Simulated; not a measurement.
Input:

Input:
```yaml
crystal:
  lattice:
    - [1.718970832, 0.9924482726, 5.828203148]
    - [-1.718970832, 0.9924482726, 5.828203148]
    - [0.0, -1.9848965452, 5.828203148]
  atoms:
    - { symbol: Ca, position: [0.7430730913, 0.7430730913, 0.7430730913] }
    - { symbol: Ca, position: [0.2569269087, 0.2569269087, 0.2569269087] }
    - { symbol: O, position: [0.0, 0.0, 0.0] }
kpoints:
  mp_grid: { grid: [14, 14, 14] }
basis: { xc_grid: 2 }
hamiltonian:
  xc: lda
  pseudopotentials: { paw: { folder: ./paw }, kind: paw }
scf:
  occupations: { method: gaussian, width: 0.05 }
relax:
  f_tol: 0.002
  max_steps: 60
  cell: { stress_tol: 0.015 }
output: { eigenvalues: true }
```

Output (shortened):

```
basis.fft_grid_basis auto: the FFT boxes are laid along the combinations [[1, 0, -1], [0, 1, -1], [0, 0, 1]] of the cell's own vectors, 3.438, 3.438 and 6.157 …
Pseudopotential: Ca, paw, valence charge 10
Pseudopotential: O, paw, valence charge 6
Functional definition: SPW92
Crystal: 3 atoms, lattice volume = 59.657 Å³
Basis set: ecut = 420 eV, 1159 PW (Γ), FFT grids on a1−a3, a2−a3, a3, exchange–correlation on 48×48×90 points (8 copies of the dense FFT grid, shifted against one another)
Bands: 17, of which v1, the nominal top of the filled ones, is band 13 counted from 1 (12 counted from 0)
Symmetry: 12 space group operations
Space group: R-3m (ITA 166), of the structure as read, at distance tolerance 3.9e-5 Å
k-points: 288 of 2744
SCF 1 converged in 8 iterations: F = -4103.754808 eV  dr2 = 4.13e-9
relax step   1: F+E_penalty+E_count = -4103.75480750 eV  Δ(F+E_penalty+E_count) = +0.000e0 eV  max|allowed force component| = 1.511e-2 eV/Å  Δτ_max = 0.0000 Å  P = +0.113 GPa  Ω = 59.657 Å³  (8 SCF iters, dr2 threshold 1.00e-7 eV, accepted)
Crystal: 3 atoms, lattice volume = 59.638 Å³
SCF 2 converged in 6 iterations: F = -4103.754790 eV  dr2 = 3.07e-8
relax step   2: F+E_penalty+E_count = -4103.75478992 eV  Δ(F+E_penalty+E_count) = +1.758e-5 eV  max|allowed force component| = 2.460e-2 eV/Å  Δτ_max = 0.0046 Å  P = +0.060 GPa  Ω = 59.638 Å³  energy of the carried Pulay correction = +2.086e-5 eV  (6 SCF …
Crystal: 3 atoms, lattice volume = 59.747 Å³
SCF 3 converged in 10 iterations: F = -4103.754796 eV  dr2 = 5.00e-13
relax step   3: F+E_penalty+E_count = -4103.75479632 eV  Δ(F+E_penalty+E_count) = +1.118e-5 eV  max|allowed force component| = 1.091e-2 eV/Å  Δτ_max = 0.0005 Å  P = +0.015 GPa  Ω = 59.747 Å³  energy of the carried Pulay correction = -9.689e-5 eV  (10 SCF iters, accepted)
Crystal: 3 atoms, lattice volume = 59.722 Å³
SCF 4 converged in 6 iterations: F = -4103.754836 eV  dr2 = 2.44e-9
relax step   4: F+E_penalty+E_count = -4103.75483626 eV  Δ(F+E_penalty+E_count) = -3.993e-5 eV  max|allowed force component| = 4.500e-4 eV/Å  Δτ_max = 0.0010 Å  P = +0.022 GPa  Ω = 59.722 Å³  energy of the carried Pulay correction = -7.015e-5 eV  (6 SCF …
Crystal: 3 atoms, lattice volume = 59.744 Å³
SCF 5 converged in 5 iterations: F = -4103.754814 eV  dr2 = 7.93e-10
relax step   5: F+E_penalty+E_count = -4103.75481418 eV  Δ(F+E_penalty+E_count) = +2.208e-5 eV  max|allowed force component| = 1.887e-6 eV/Å  Δτ_max = 0.0001 Å  P = +0.000 GPa  Ω = 59.744 Å³  energy of the carried Pulay correction = -9.419e-5 eV  (5 SCF …
Crystal: 3 atoms, lattice volume = 59.744 Å³
SCF 6 converged in 6 iterations: F = -4103.754906 eV  dr2 = 4.75e-13
relax step   6: F+E_penalty+E_count = -4103.75490636 eV  Δ(F+E_penalty+E_count) = -9.218e-5 eV  max|allowed force component| = 3.200e-5 eV/Å  Δτ_max = 0.0000 Å  P = +0.003 GPa  Ω = 59.744 Å³  stress off target by 3.30e-3 GPa  SCF on the basis re-selected at …
SCF converged after 6 iterations
Stability not checked: this state was not tested for a lower state beside it, because too few of the mixer's solves of this state at the end of the SCF gave a …
Free energy (F): -4103.754906 eV
Harris-Foulkes:  -4103.754906 eV  (|F-HF|=9.09e-13)
Internal energy: -4103.751870 eV  (E = F + TS)
E sigma→0 (E₀):  -4103.753388 eV
Entropy (-TS):   -0.003037 eV (-1.012 meV/atom)
Fermi energy:    8.899254 eV
--- Per-component energies (eV) ---
  E_band       = -271.621909
  E_kinetic    = 677.851609
  E_local      = -1937.006445  (includes V_loc(G=0)·N_el)
  E_nonlocal   = 241.519763
  E_hartree    = 672.410654
  E_xc         = -324.125157
  E_vxc        = -408.092602  (∫ρ·V_xc dr)
  E_paw        = -1797.416351  (= ΣΔE_a)
  E_vpaw       = -190.716306  (= ΣTr[D̂ρ^β])
  E_aug_tail   = 0.000776  (compensation charges beyond the density's cutoff)
  E_ewald      = -1637.649973
  E_core_change = 0.663254  (= ΣΔE_core)
  E_smearing   = -0.003037  (= −TS)
  E_closure    =  0.000000  (closes the sum)
  Σ components = -4103.754906   (vs F -4103.754906, Δ=0.00e0)
--- Forces (eV/Å), atoms counted from 1 ---
  atom   1  Ca     0.00000000     0.00000000     0.00003200
  atom   2  Ca     0.00000000     0.00000000    -0.00003200
  atom   3  O      0.00000000     0.00000000     0.00000000
  max |Σ_I F_I| component: 9.25e-18 eV/Å
--- Stress (GPa, compression-positive) ---
        0.003298       0.000000       0.000000
        0.000000       0.003298       0.000000
        0.000000       0.000000       0.002176
  P = ⅓ Tr σ = 0.0029 GPa (0.029 kbar)
--- Band table (eV; the first three rows and the last of 288) ---
  k-point 0: bands = ["-32.1809", "-32.0978", "-14.0025", "-13.2643", "-13.2643", "-13.2131", "-13.2131", "-13.1973", "-9.6895", "3.1331", "4.0550", "4.0550", "5.9110", "10.2149", "11.1441", "11.2889", "11.2889"]
  k-point 1: bands = ["-32.1771", "-32.0960", "-13.9917", "-13.2901", "-13.2710", "-13.2402", "-13.2166", "-13.1984", "-9.6767", "3.1782", "3.9485", "4.0526", "6.0736", "10.1148", "11.1679", "11.2834", "11.3515"]
  k-point 2: bands = ["-32.1661", "-32.0911", "-13.9640", "-13.3628", "-13.3066", "-13.2891", "-13.2268", "-13.2047", "-9.6446", "3.3006", "3.7214", "4.0452", "6.4547", "9.9076", "11.0199", "11.3968", "11.5294"]
  k-point 287: bands = ["-32.1669", "-32.1121", "-13.8942", "-13.3345", "-13.2527", "-13.2527", "-13.2248", "-13.2248", "-9.6553", "2.9367", "4.0638", "4.0638", "7.1876", "8.6431", "11.1086", "11.2672", "11.4512"]
--- Relaxed structure (5 steps of the walk, 4 accepted, 1 SCFs on fresh bases) ---
  F+E_penalty+E_count = -4103.75490636 eV   max|allowed force component| = 3.200e-5 eV/Å   (the final SCF, on the basis selected at the relaxed cell)
  cell:  # Å, volume = 59.7440 Å³
    - [1.721018893096126, 0.99363072120948, 5.822809148689013]
    - [-1.721018893096126, 0.99363072120948, 5.822809148689013]
    - [0.0, -1.98726144241896, 5.822809148689013]
  atoms:
    - { symbol: Ca, position: [0.7431509305699585, 0.7431509305699585, 0.7431509305699585] }
    - { symbol: Ca, position: [0.2568490694300416, 0.2568490694300416, 0.2568490694300416] }
    - { symbol: O, position: [0.0, 0.0, 0.0] }
```

Cost: very roughly 70 core-seconds on shared cores.

The start of the workflow was typed in or built on a structure type; neither database checked (COD, Materials Project) lists it. Its standing as an ambient phase is unchecked. Symmetry was held in the LDA relaxation; its stability against distortions is not shown here.

Potentials: the earlier of the program's two PAW sets. The files were generated under PBE; for other functionals the program regenerates the frozen cores, and for LDA and PBEsol the local potential too.

The program is a plane-wave DFT code.
